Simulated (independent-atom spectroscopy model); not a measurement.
# X-ray reflectivity of Pd / VO₂ / ZnO / Cr / GaAs

Model calculation of the specular X-ray reflectivity by Parratt recursion with Névot-Croce roughness and Henke factors; no beam divergence or background; θ is the grazing angle of incidence, not 2θ. Photon energy 8047.8 eV; layers from the top.

```
layer  density (g/cm³)  thickness (nm)  roughness of its top (nm)
   Pd             11.7            35.8                       0.36
  VO₂             4.32            12.2                       0.31
  ZnO             5.45            39.9                        0.1
   Cr             6.55            55.7                       0.96
 GaAs             5.32       substrate                       0.75
```

```
θ (°)  log₁₀ R
 0.06    -0.01
 0.07    -0.01
 0.08    -0.01
 0.09    -0.02
  0.1    -0.02
 0.11    -0.02
 0.12    -0.02
 0.13    -0.02
 0.14    -0.02
 0.15    -0.03
 0.16    -0.03
 0.17    -0.03
 0.18    -0.03
 0.19    -0.03
  0.2    -0.04
 0.21    -0.04
 0.22    -0.04
 0.23    -0.04
 0.24    -0.05
 0.25    -0.05
 0.26    -0.05
 0.27    -0.05
 0.28    -0.06
 0.29    -0.06
  0.3    -0.06
 0.31    -0.07
 0.32    -0.07
 0.33    -0.08
 0.34    -0.08
 0.35    -0.09
 0.36    -0.09
 0.37    -0.10
 0.38    -0.11
 0.39    -0.12
  0.4    -0.13
 0.41    -0.14
 0.42    -0.16
 0.43    -0.18
 0.44    -0.21
 0.45    -0.26
 0.46    -0.34
 0.47    -0.44
 0.48    -0.55
 0.49    -0.60
  0.5    -0.68
 0.51    -0.82
 0.52    -0.96
 0.53    -1.02
 0.54    -1.00
 0.55    -0.97
```

The reflectivity stays below one half from 0.46° on. Away from its ends the grid shows 1 minimum deeper than 0.02 in log₁₀ R, and log₁₀ R is -1.0 at 0.55°. Above the critical angle this step would barely resolve the fastest fringes.
